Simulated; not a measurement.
MnGa$_{2}$S$_{4}$:
```
MnGa2S4
1.0
   -2.72901     2.72901     5.13939
    2.72901    -2.72901     5.13939
    2.72901     2.72901    -5.13939
Mn Ga S
1 2 4
Direct
  0.25000   0.75000   0.50000
  0.75000   0.25000   0.50000
  0.50000   0.50000   0.00000
  0.37976   0.87901   0.02068
  0.12099   0.14167   0.50075
  0.85833   0.35908   0.97932
  0.64092   0.62024   0.49925
```
The run is spin-polarised; directions of the spins, atom by atom: ↑ 0 0 0 0 0 0.

Relaxed with r²SCAN. Special points in fractions of this cell's reciprocal vectors: Γ (0.000, 0.000, 0.000); X (0.000, 0.000, 0.500); P (0.250, 0.250, 0.250); N (0.000, 0.500, 0.000); M (0.500, 0.500, -0.500); S (0.320, 0.680, -0.320); S0 (-0.320, 0.320, 0.320); R (-0.141, 0.141, 0.500); G (0.500, 0.500, -0.141).

Question: List the band energies nearest the valence-band maximum at these points for plane-wave PAW r²SCAN.

Answer: In eV from the valence-band maximum; about four levels below and three above (degenerate sets whole), none deeper than 8.9 eV; points with the same levels are listed once.

| k | below | above |
|---|---|---|
| Γ ↑ | -1.65 -0.02 -0.02 0.00 | 2.61 3.46 4.06 |
| X ↑ | -0.77 -0.53 -0.37 -0.21 | 3.19 3.44 5.12 |
| P ↑ | -0.81 -0.52 -0.49 -0.39 | 3.54 3.59 4.78 |
| N ↑ | -1.18 -0.97 -0.72 -0.32 | 4.02 4.31 5.02 |
| M ↑ | -1.47 -1.47 -0.65 -0.62 -0.62 | 3.53 3.56 3.63 3.63 |
| S ↑ | -1.42 -1.12 -0.47 -0.21 | 3.71 4.20 4.32 |
| R ↑ | -0.93 -0.62 -0.50 -0.25 | 3.42 3.68 5.38 |
| Γ ↓ | -2.25 -2.25 -0.96 -0.93 -0.93 | 2.34 2.53 3.04 |
| X ↓ | -1.95 -1.12 -1.09 -0.90 | 2.64 3.00 3.01 |
| P ↓ | -1.85 -1.49 -1.15 -0.92 | 2.64 2.89 3.13 |
| N ↓ | -1.92 -1.65 -1.48 -0.99 | 2.73 3.00 3.10 |
| M ↓ | -2.32 -2.32 -2.01 -1.17 -1.17 | 2.04 2.36 2.61 2.61 |
| S ↓ | -2.04 -1.87 -1.28 -1.00 | 2.55 2.85 2.90 |
| R ↓ | -1.99 -1.36 -1.09 -1.01 | 2.76 2.87 3.10 |

Space group I-4. The first step of the workflow began from a Materials Project structure, measured or hypothetical; the Crystallography Open Database copy checked does not list it. COD files the formula under space group No. 15. Whether it is the stable phase at ambient conditions was not checked. The cell was relaxed with r²SCAN under the symmetry of its start; whether a distortion lowers the energy is not shown. Magnetic state: ferromagnetic, which is not the lowest found: on coarse meshes, two antiferromagnetic orders in doubled cells came out slightly lower in energy, with a wider gap (2.46 eV against 2.04 eV). The levels above hold for the ferromagnetic order only. Other orbital occupations within this spin state were not tried. No Hubbard U is applied. Scalar-relativistic: spin–orbit coupling is off unless named, which matters more the heavier the elements.

Potentials: the later of the program's two PAW sets.
